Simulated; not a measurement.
A starting guess for PbSe:

```
CELL_PARAMETERS angstrom
      0.00000     3.01908     3.01908
      3.01908     0.00000     3.01908
      3.01908     3.01908     0.00000
ATOMIC_POSITIONS crystal
  Se 0.00000 0.00000 0.00000
  Pb 0.50000 0.50000 0.50000
```

Problem. What pressure does the unnamed program at the PBEsol level (PAW) find here?

Solution. 1.7 GPa.

Problem. Cell and atoms are relaxed under the start's symmetry. What changes?

Solution. The volume grows by 3.2 % and the energy changes by -5 meV/atom; space group Fm-3m. Structure at the end of this first relaxation, on a coarse k-mesh:
```
CELL_PARAMETERS angstrom
      0.00000     3.05087     3.05087
      3.05087     0.00000     3.05087
      3.05087     3.05087     0.00000
ATOMIC_POSITIONS crystal
  Se 0.00000 0.00000 0.00000
  Pb 0.50000 0.50000 0.50000
```

Symmetry was held in the PBEsol relaxation. Scalar-relativistic: spin–orbit coupling is off unless named, which matters more the heavier the elements.

Potentials: the later of the program's two PAW sets.
